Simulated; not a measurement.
Total density of states per atom from r²SCAN in a plane-wave PAW code, in 0.25 eV bins, energy from the valence-band maximum:

```
E (eV) | states/eV/atom
    -7.87 |  0.00
    -7.62 |  0.00
    -7.37 |  0.00
    -7.12 |  0.00
    -6.87 |  0.00
    -6.62 |  0.00
    -6.37 |  0.00
    -6.12 |  0.00
    -5.87 |  0.00
    -5.62 |  0.00
    -5.37 |  0.00
    -5.12 |  0.00
    -4.87 |  0.00
    -4.62 |  0.00
    -4.37 |  0.00
    -4.12 | ###### 0.31
    -3.87 | ############# 0.71
    -3.62 | ############# 0.67
    -3.37 | ############### 0.80
    -3.12 | ############### 0.79
    -2.87 | ############### 0.80
    -2.62 | ########################### 1.45
    -2.37 | ############################## 1.62
    -2.12 | ################ 0.89
    -1.87 | ########## 0.53
    -1.62 | ############## 0.75
    -1.37 | ###### 0.34
    -1.12 | ################ 0.84
    -0.87 | ########################### 1.46
    -0.62 | ######################## 1.29
    -0.37 | ############## 0.74
    -0.12 | ######## 0.42
     0.13 |  0.00
     0.38 |  0.00
     0.63 |  0.00
     0.88 |  0.00
     1.13 |  0.00
     1.38 |  0.00
     1.63 |  0.00
     1.88 |  0.00
     2.13 |  0.00
     2.38 |  0.00
     2.63 |  0.00
     2.88 | # 0.07
     3.13 | ####### 0.39
     3.38 | ######## 0.45
     3.63 | ########## 0.54
     3.88 | ############# 0.71
     4.13 | ######################## 1.28
     4.38 | ################# 0.93
     4.63 | ######## 0.41
     4.88 | ## 0.10
     5.13 | #### 0.24
     5.38 | ####### 0.35
     5.63 | ###### 0.33
     5.88 | #### 0.24
     6.13 | ##### 0.26
     6.38 | ##### 0.28
     6.63 | ###### 0.35
     6.88 | ####### 0.38
     7.13 | ####### 0.40
     7.38 | ######## 0.43
     7.63 | ########## 0.51
```

Problem. Which of these materials gives this?
A. TiAl, CsCl type
B. SiO2, P4_12_12 (Si on 4a, O on 8b)
C. NiO, nearly rock salt
D. BaTiO3, R3m (Ba on 3a, Ti on 3a, O on 9b)

Solution. D, BaTiO3, R3m (Ba on 3a, Ti on 3a, O on 9b). Top 1 eV of the valence band: O 2p 93 %. Bottom 1 eV of the conduction band: Ti 3d 84 %, O 2p 13 %. Projections are on Löwdin-orthogonalised atomic valence shells; empty p or d shells of many metals are not among them.

This is a known low-temperature phase of the composition, computed here at zero pressure and temperature. The cell was relaxed with r²SCAN under the symmetry of its start; of distortions, only those at the zone centre were tested. No spin polarisation was allowed. Spin–orbit coupling is left out wherever it is not named.

Potentials: the earlier of the program's two PAW sets. The files were generated under PBE; for other functionals the program regenerates the frozen cores, and for LDA and PBEsol the local potential too.
